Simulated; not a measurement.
Formation energies at 0 K from plane-wave PAW r²SCAN, against the elements in the same set-up, with no fitted corrections:

```json
[
 {"phase": "V5Ge3, I4/mcm (V on 16k, V on 4b, Ge on 8h, Ge on 4a)", "ΔH_f (eV/atom)": "-0.413"},
 {"phase": "V3Ge, A15 (Cr3Si type)", "ΔH_f (eV/atom)": "-0.385"},
 {"phase": "VGe2, P6_222 (V on 3c, Ge on 6i)", "ΔH_f (eV/atom)": "-0.133"}
]
```

Problem. Is VGe3, A15 (Cr3Si type) stable against these phases and the elements? Estimate its formation energy too.

Solution. Its ΔH_f is 0.264 eV/atom. The lowest competing mixture is 0.60 Ge + 0.40 V5Ge3 (fractions of atoms) at -0.165 eV/atom, so it lies 429 meV/atom above it and would decompose. The full set behind this holds at least three quarters of the ordered compounds of these elements in the selection from the Crystallography Open Database that was checked; others could change the result.

Spin orders computed, not proven ground states: VGe3, A15 (Cr3Si type) ferromagnetic; V3Ge, A15 (Cr3Si type) ferromagnetic; VGe2, P6_222 (V on 3c, Ge on 6i) ferromagnetic. Standing as an ambient phase not checked: VGe3, A15 (Cr3Si type); V5Ge3, I4/mcm (V on 16k, V on 4b, Ge on 8h, Ge on 4a); V3Ge, A15 (Cr3Si type); VGe2, P6_222 (V on 3c, Ge on 6i). All cells were relaxed under the symmetry of their starts (and spin orders); stability against distortions was not tested throughout. Rows with no word on spin ran without spin polarisation. Scalar-relativistic: spin–orbit coupling is off unless named, which matters more the heavier the elements.

Potentials: the later of the program's two PAW sets.

Formation energies count from the lowest solids of the elements computed at the same level, not from gases.
